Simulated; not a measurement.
Bi2Te3:
```
CELL_PARAMETERS angstrom
      2.19348     1.26641    10.09366
     -2.19348     1.26641    10.09366
      0.00000    -2.53281    10.09366
ATOMIC_POSITIONS crystal
  Bi 0.59984 0.59984 0.59984
  Bi 0.40016 0.40016 0.40016
  Te 0.79071 0.79071 0.79071
  Te 0.20929 0.20929 0.20929
  Te 0.00000 0.00000 0.00000
```

Relaxed with PBE+D3(BJ). Special points in fractions of this cell's reciprocal vectors: Γ (0.000, 0.000, 0.000); T (0.500, 0.500, 0.500); H2 (0.823, 0.177, 0.500); H0 (0.500, -0.177, 0.177); L (0.500, 0.000, 0.000); S0 (0.339, -0.339, 0.000); S2 (0.661, 0.000, 0.339); F (0.500, 0.000, 0.500).

Q: List the band energies nearest the Fermi level at these points for the unnamed program at the PBE+D3(BJ) with spin–orbit coupling level (PAW).

A: In eV from the Fermi level; about four levels below and three above (degenerate sets whole), none deeper than 8.9 eV; points with the same levels are listed once.

| k | below | above |
|---|---|---|
| Γ | -0.57 -0.57 -0.56 -0.56 | 0.17 0.17 0.87 0.87 |
| T | -0.86 -0.86 -0.28 -0.28 | 0.14 0.14 0.49 0.49 |
| H2 | -0.94 -0.94 -0.71 -0.71 | 0.80 0.80 1.75 1.75 |
| L | -0.95 -0.95 -0.31 -0.31 | 0.27 0.27 1.42 1.42 |
| S0 | -1.34 -1.34 -0.60 -0.60 | 0.80 0.80 2.02 2.02 |
| F | -1.46 -1.46 -0.76 -0.76 | 0.78 0.78 1.52 1.52 |

Space group R-3m. The PBE+D3(BJ) relaxation kept the symmetry of its start; of distortions, only those at the zone centre were tested.

Potentials: the later of the program's two PAW sets.
